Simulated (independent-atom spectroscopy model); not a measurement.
k-ratios are calculated against notional pure-element standards by Monte Carlo with 8000 tracks; absorption is included, secondary fluorescence is not, and H to Be give no line.

Question: At 20 keV and take-off angle 40° a compound of density 12.48 g/cm³ gives the k-ratios Hf Lα 0.440, Tc Lα 0.381. It holds only these elements. What is its simplest formula?

Answer: The composition follows by iterating the matrix correction: HfTc₂, with mass fractions Hf 47.4 %, Tc 52.6 %. The matrix corrections, mass fraction over k-ratio, are Hf 1.08, Tc 1.38; the escaping fractions of the generated X-rays are Hf 0.95, Tc 0.54.

Run: 0.90 s of CPU time on 1 thread of Intel(R) Xeon(R) Processor @ 2.60GHz (shared host), peak memory 0.87 GiB. The time includes the standards where they had not yet been cached.
